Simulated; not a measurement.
GdSe (rock salt, Fm-3m) at seven volumes, r²SCAN in a plane-wave PAW code, scaled uniformly. One row is withheld.

```
V (Å³/atom)  P (GPa)
-----------  -------
22.437          9.31
23.177          5.68
23.916          2.61
24.656          0.00
25.396         -2.21
26.135             ?
26.875         -5.66
```

Problem. Fit the shown pressures and predict the withheld one.

Solution. P = (3/2)B₀(x^(7/2) − x^(5/2))[1 + (3/4)(B′ − 4)(x − 1)] with x = (V₀/V)^(2/3). Least squares on the six rows gives V₀ = 24.657 Å³/atom, B₀ = 79.8 GPa, B′ = 4.51. At V = 26.135, x = 0.9619 and P = -4.07 GPa. The run itself gave -4.09 GPa.

The workflow started from an entry of the Crystallography Open Database (COD). Its standing as an ambient phase is unchecked. The r²SCAN relaxation kept the symmetry of its start; its stability against distortions is not shown here. Magnetic state: ferromagnetic, the only order run, not a proven ground state. The cell computed holds one magnetic atom, so no antiferromagnetic order was within reach. The 4f shell is in the valence, and the state reached may lie above the lowest one. Other orbital occupations within this spin state were not tried. No Hubbard U is applied. Scalar-relativistic: spin–orbit coupling is off unless named, which matters more the heavier the elements.

Potentials: the later of the program's two PAW sets.
